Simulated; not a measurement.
The relaxed structure here is a generated cell of InAs: the first start was made by a random draw of sites in a space group, and the end was not matched to a known phase here, so it may be hypothetical. Known forms of InAs include space group No. 216.

A relaxed structure of InAs. Space group P3 (No. 143). Method: PBE (plane waves to 420 eV, PAW, scalar-relativistic).

Space group P3 (No. 143); a = 5.7590 Å, b = 5.7590 Å, c = 8.5137 Å, α = 90.00°, β = 90.00°, γ = 120.00°

```json
[
 {"atom": "As", "site": "3d", "symmetry": "1", "x": "0.4356", "y": "0.0716", "z": "0.0094"},
 {"atom": "As", "site": "1b", "symmetry": "3..", "x": "0.3333", "y": "0.6667", "z": "0.4796"},
 {"atom": "In", "site": "3d", "symmetry": "1", "x": "0.3299", "y": "0.0276", "z": "0.6870"},
 {"atom": "In", "site": "1c", "symmetry": "3..", "x": "0.6667", "y": "0.3333", "z": "0.3346"}
]
```

```yaml
volume_per_atom: 30.57 Å³
density: 5.15 g/cm³
band_gap: no gap (metallic)
Density of states at the Fermi level: about 0.25 states/eV/atom (0.05 eV Fermi–Dirac broadening, 9×9×6 k-mesh)
shortest_distances: As–As 2.47 Å; As–In 2.73 Å; In–In 3.16 Å
k-mesh: 9×9×6
```

Band energies at high-symmetry points (eV from the Fermi level; labels of this space group; no spin-orbit coupling), from −5 eV up to 4.7 eV:

```
point                                                                                                              energies
-----  --------------------------------------------------------------------------------------------------------------------
Γ      -4.85 -4.16 -3.37 -3.37 -2.68 -2.68 -2.36 -1.54 -1.54 -1.14 -0.27 -0.27 0.00 0.67 0.98 2.07 2.07 3.78 3.78 4.51 4.60
M              -3.94 -3.76 -2.74 -2.02 -1.68 -1.50 -1.18 -0.47 -0.22 0.95 1.28 1.53 1.81 2.42 2.67 3.44 3.60 3.86 4.16 4.27
K             -4.48 -2.79 -2.58 -2.34 -1.91 -1.04 -0.86 -0.38 -0.27 -0.18 1.18 2.23 2.42 2.81 2.94 2.98 3.04 3.35 4.00 4.08
A            -4.67 -4.17 -3.46 -3.46 -2.94 -2.68 -2.68 -1.49 -1.49 -1.26 -0.49 0.21 0.21 0.99 1.74 1.74 2.36 3.04 3.04 4.17
L             -4.22 -3.99 -3.73 -3.15 -2.23 -1.88 -1.65 -1.28 -1.09 -0.07 0.65 1.35 1.90 2.19 2.49 2.76 3.48 3.64 4.13 4.53
H                  -4.27 -3.65 -3.44 -2.64 -2.39 -2.37 -1.66 -1.52 -0.74 -0.42 0.67 1.47 2.45 2.47 2.60 2.75 3.16 3.44 3.72
H2                 -4.27 -3.65 -3.44 -2.64 -2.39 -2.37 -1.66 -1.52 -0.74 -0.42 0.67 1.47 2.45 2.47 2.60 2.75 3.16 3.44 3.72
```

No spin polarisation in the result.

The run could not lose the symmetry of its start, so the end can be a saddle point.
